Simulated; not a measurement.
What strain does to AgYS2 (ordering on rocksalt)

An ordered 4-atom cell of AgYS2 on the rocksalt lattice (R-3m), relaxed with r2SCAN in a plane-wave code. The symmetry is R-3m (No. 166, trigonal); a = 4.006 Å, c = 18.517 Å in the conventional setting, 21.44 Å³ an atom. Ag has 6 S at 2.81 Å; Y has 6 S at 2.75 Å; S has 3 Y at 2.75 Å and 3 Ag at 2.81 Å.

The axes x, y and z are those of this cell:
```yaml
crystal:
  lattice:
    - [2.00289, 1.15637, 6.17235]
    - [-2.00289, 1.15637, 6.17235]
    - [0.00000, -2.31273, 6.17235]
  atoms:
    - { symbol: Ag, position: [0.00000, 0.00000, 0.00000] }
    - { symbol: Y, position: [0.50000, 0.50000, 0.50000] }
    - { symbol: S, position: [0.24687, 0.24687, 0.24687] }
    - { symbol: S, position: [0.75313, 0.75313, 0.75313] }
```

Unstrained: PBE gives an indirect gap of 2.018 eV, from k = (-0.036, 0.193, 0.193) to F; the least direct gap is 2.247 eV at Γ–F (0.60 of the way from Γ). With r2SCAN the valence top lies at k = (-0.036, 0.193, 0.193) and the conduction bottom at F, 2.357 eV higher; the smallest vertical gap, at Γ–F (0.60 of the way from Γ), is 2.621 eV. Meshes: PBE 8×8×8, r2SCAN 8×8×8. Strains are changes of length per length. After each strain the atoms were relaxed again with r2SCAN within the symmetry that the strain leaves, so tilts or polar shifts that break it weren't tested; points keep the names that they have in the unstrained zone. All values are calculated for a non-magnetic cell, which may be hypothetical.

Changes of the least gap in eV (an overlap counts as a negative gap):
```tsv
strain	volume change (%)	space group	PBE	r2SCAN	energy rise, r2SCAN (meV/atom)
isotropic -4.0 % on every length	-11.5	R-3m	-0.348	-0.358	81.0
epitaxial +2.5 % in the xy plane, free normal strain -3.02 %	+1.9	R-3m	+0.108	+0.103	10.5
uniaxial -1.0 % along z	-1.0	R-3m	-0.005	-0.009	0.5
```

Isotropic -4.0 % on every length. r2SCAN: the gap goes from 2.357 to 1.999 eV (-0.358 eV); the edges go from (-0.036, 0.193, 0.193) → F to T → F. Stress change with r2SCAN, compression positive: xx +12.72, yy +12.72, zz +10.07 GPa.

Epitaxial +2.5 % in the xy plane, free normal strain -3.02 %. r2SCAN: the gap goes from 2.357 to 2.460 eV (+0.103 eV); the edges go from (-0.036, 0.193, 0.193) → F to (-0.031, 0.195, 0.195) → F. Stress change with r2SCAN, compression positive: xx -3.02, yy -3.02, zz +0.03 GPa.

Uniaxial -1.0 % along z, other directions held. r2SCAN: the gap goes from 2.357 to 2.348 eV (-0.009 eV); the edges go from (-0.036, 0.193, 0.193) → F to (-0.034, 0.195, 0.195) → F. Stress change with r2SCAN, compression positive: xx +0.50, yy +0.50, zz +0.82 GPa.

Spin-orbit coupling is left out.

Where an edge lies off the special points, it is a point of the mesh or the k point where a search put PBE's edge or least direct gap, reused for the other functionals, whose own edges may lie a little apart.

Coordinates of k points refer to the reciprocal vectors of the primitive cell of the runs.

Wall-clock times with 4 atoms in the input: PBE single point (4 runs), 9 to 21 s each; r2SCAN single point (4 runs), 30 to 34 s each. They ran on 2 threads (processor not recorded). Launch command: `dft run input.yaml --threads 2 --pin off --max-ram 2211MiB --backend cpu --events-out ev --progress --plain --runs-dir out`. This isn't a like-for-like benchmark. The program was a development build.
